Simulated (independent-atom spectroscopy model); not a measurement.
## Neutron scattering length density of GeBr₂

Material: GeBr₂, density 3.642 g/cm³ (from a DFT-relaxed cell). Calculated from tabulated bound coherent scattering lengths (real part) and cross sections, with absorption scaled as 1/v; nuclear scattering only.

Wavelength 0.5 Å.

| Quantity | Value |
| --- | --- |
| Scattering length density | 2.05 × 10⁻⁶ Å⁻² |
| Critical q | 0.0102 Å⁻¹ |
| Absorption coefficient | 0.0420 cm⁻¹ |
| Incoherent coefficient | 0.00359 cm⁻¹ |
| N × coherent cross section (no crystal structure) | 0.189 cm⁻¹ |
| 1/e length, absorption and incoherent | 219 mm |
| X-ray scattering length density at Cu Kα (rₑNΣf₁, Henke) | 26.5 × 10⁻⁶ Å⁻² |
